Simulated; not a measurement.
Formation energies at 0 K from PBE in a plane-wave PAW code, against the elements in the same set-up, with no fitted corrections:

```json
[
 {"phase": "GePd3, Fm-3m (Ge on 4a, Pd on 4b, Pd on 8c)", "ΔH_f (eV/atom)": "-0.302"},
 {"phase": "GePd2, P-62m (Ge on 2c, Ge on 1b, Pd on 3g, Pd on 3f)", "ΔH_f (eV/atom)": "-0.532"},
 {"phase": "Ge2Pd, fluorite or antifluorite type", "ΔH_f (eV/atom)": "-0.212"},
 {"phase": "GePd, NiAs type", "ΔH_f (eV/atom)": "-0.357"}
]
```

Problem. Is GePd, NiAs type stable against these phases and the elements?

Solution. The lowest competing mixture is 0.75 GePd2 + 0.25 Ge (fractions of atoms) at -0.399 eV/atom, so it lies 42 meV/atom above it and would decompose. The known form of GePd, of the orthorhombic MnP type, is not among these rows. Phases left out can only lower the hull, so the distance is a lower bound and the verdict on the NiAs type stands; it says nothing against GePd in its own structure.

Constructed cells (a structure type filled with these elements, in neither database checked): GePd, NiAs type; GePd3, Fm-3m (Ge on 4a, Pd on 4b, Pd on 8c); Ge2Pd, fluorite or antifluorite type. Standing as an ambient phase not checked: GePd2, P-62m (Ge on 2c, Ge on 1b, Pd on 3g, Pd on 3f). All cells were relaxed under the symmetry of their starts (and spin orders); stability against distortions was not tested throughout. Rows with no word on spin ran without spin polarisation. Scalar-relativistic: spin–orbit coupling is off unless named, which matters more the heavier the elements.

Potentials: the later of the program's two PAW sets.

Formation energies count from the lowest solids of the elements computed at the same level, not from gases.
